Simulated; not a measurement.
Computed properties of ScIn

ScIn:
```yaml
crystal:
  lattice:
    - [3.18877, 0.00000, 0.00000]
    - [0.00000, 3.18877, 0.00000]
    - [0.00000, 0.00000, 8.76593]
  atoms:
    - { symbol: Sc, position: [0.00000, 0.00000, 0.00000] }
    - { symbol: In, position: [0.50000, 0.50000, 0.25000] }
    - { symbol: Sc, position: [0.00000, 0.00000, 0.50000] }
    - { symbol: In, position: [0.50000, 0.50000, 0.75000] }
```
The run is spin-polarised; directions of the spins, atom by atom: ↑ 0 ↓ 0.

Space group P4/mmm (No. 123), L1₀ or tetragonal B2; conventional cell a = b = 3.189 Å, c = 4.383 Å, α = β = γ = 90.00°.

Method: the unnamed program at the r²SCAN level (PAW). Geometry: relaxed at this level of theory. Other levels are named where they apply.

### Cell and energy

- Volume per atom: 22.28 Å³
- Density: 5.95 g/cm³
- Formation energy from the elements (no fitted shifts): -0.58 eV/atom

### Electronic structure

* **Electronic character**: metallic (no gap)
* **Density of states at the Fermi level**: 0.53 states/eV per atom (mean over ±0.08 eV)

### Magnetism

* **Magnetic order**: antiferromagnetic
* **Net moment**: 0.00 μB per atom

The first step of the workflow began from a Materials Project structure, measured or hypothetical; the Crystallography Open Database copy checked does not list it. Whether it is the stable phase at ambient conditions was not checked. The r²SCAN relaxation kept the symmetry of its start, as lowered by the spin order; its stability against distortions is not shown here. Magnetic state: antiferromagnetic, chosen from 4 collinear starts compared on coarse meshes (ties went to the first, and starts can fall back to one state), not a proven ground state. Other orbital occupations within this spin state were not tried. Point labels and valley counts follow the cell and symmetry of the run, lower than the named group. Axis ratios of metals converge slowly with the k-mesh, so a and c are less sure than the volume. The references are the lowest solids computed at this level, not always the standard phases. Spin–orbit coupling is left out wherever it is not named.

Potentials: the later of the program's two PAW sets.
